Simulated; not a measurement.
Ge2H:
```
CELL_PARAMETERS angstrom
      3.99750     0.00000     0.00000
     -1.99875     3.46194     0.00000
      0.00000     0.00000    40.00000
ATOMIC_POSITIONS crystal
  Ge 0.66667 0.33333 0.45004
  Ge 0.00000 0.00000 0.46957
  Ge 0.00000 0.00000 0.53043
  Ge 0.33333 0.66667 0.54996
  H  0.66667 0.33333 0.41155
  H  0.33333 0.66667 0.58845
```
The layer is periodic in x and y and isolated along z.

In-plane strain on the r²SCAN+D4-relaxed layer, atoms relaxed; DFT-r²SCAN+D4 with PAW potentials. Band edges on the k-mesh, from the upper vacuum level. Strained cells keep their symmetry and size, so buckling under compression is not allowed; words on stability below refer to the unstrained layer.

```json
[
 {"strain x / y (%)": "-4 / -4", "ΔE (meV/atom)": "(withheld)", "tension xx (N/m)": "(withheld)", "tension yy (N/m)": "(withheld)", "thickness (Å)": "(withheld)", "VBM (eV)": "(withheld)", "CBM (eV)": "(withheld)"},
 {"strain x / y (%)": "-2 / -2", "ΔE (meV/atom)": "7.7", "tension xx (N/m)": "-2.78", "tension yy (N/m)": "-2.78", "thickness (Å)": "7.12", "VBM (eV)": "-4.49", "CBM (eV)": "-3.10"},
 {"strain x / y (%)": "-1 / 0", "ΔE (meV/atom)": "0.8", "tension xx (N/m)": "-1.06", "tension yy (N/m)": "-0.24", "thickness (Å)": "7.09", "VBM (eV)": "-4.61", "CBM (eV)": "-3.51"},
 {"strain x / y (%)": "0 / 0", "ΔE (meV/atom)": "0.0", "tension xx (N/m)": "0.00", "tension yy (N/m)": "0.00", "thickness (Å)": "7.08", "VBM (eV)": "-4.71", "CBM (eV)": "-3.64"},
 {"strain x / y (%)": "1 / 0", "ΔE (meV/atom)": "(withheld)", "tension xx (N/m)": "(withheld)", "tension yy (N/m)": "(withheld)", "thickness (Å)": "(withheld)", "VBM (eV)": "(withheld)", "CBM (eV)": "(withheld)"},
 {"strain x / y (%)": "2 / 2", "ΔE (meV/atom)": "7.0", "tension xx (N/m)": "2.31", "tension yy (N/m)": "2.31", "thickness (Å)": "7.03", "VBM (eV)": "-4.87", "CBM (eV)": "-4.11"},
 {"strain x / y (%)": "4 / 4", "ΔE (meV/atom)": "26.4", "tension xx (N/m)": "4.18", "tension yy (N/m)": "4.18", "thickness (Å)": "6.99", "VBM (eV)": "-5.01", "CBM (eV)": "-4.51"}
]
```

Some entries are withheld; supply them.


- -4 / -4, ΔE (meV/atom): 32.2
- -4 / -4, tension xx (N/m): -6.08
- -4 / -4, tension yy (N/m): -6.08
- -4 / -4, thickness (Å): 7.18
- -4 / -4, VBM (eV): -4.23
- -4 / -4, CBM (eV): -2.58
- 1 / 0, ΔE (meV/atom): 0.7
- 1 / 0, tension xx (N/m): 1.01
- 1 / 0, tension yy (N/m): 0.23
- 1 / 0, thickness (Å): 7.06
- 1 / 0, VBM (eV): -4.71
- 1 / 0, CBM (eV): -3.77

Space group P-3m1 (diamond (111) sheet of 2 bilayers). The layer was typed in or built on a layer type; whether it exists free-standing was not checked. Symmetry was held in the r²SCAN+D4 relaxation; whether a distortion lowers the energy is not shown. Spin–orbit coupling is left out wherever it is not named.

Potentials: the later of the program's two PAW sets.

Edges and masses are those of Kohn–Sham bands, whose gap is no quasiparticle gap.
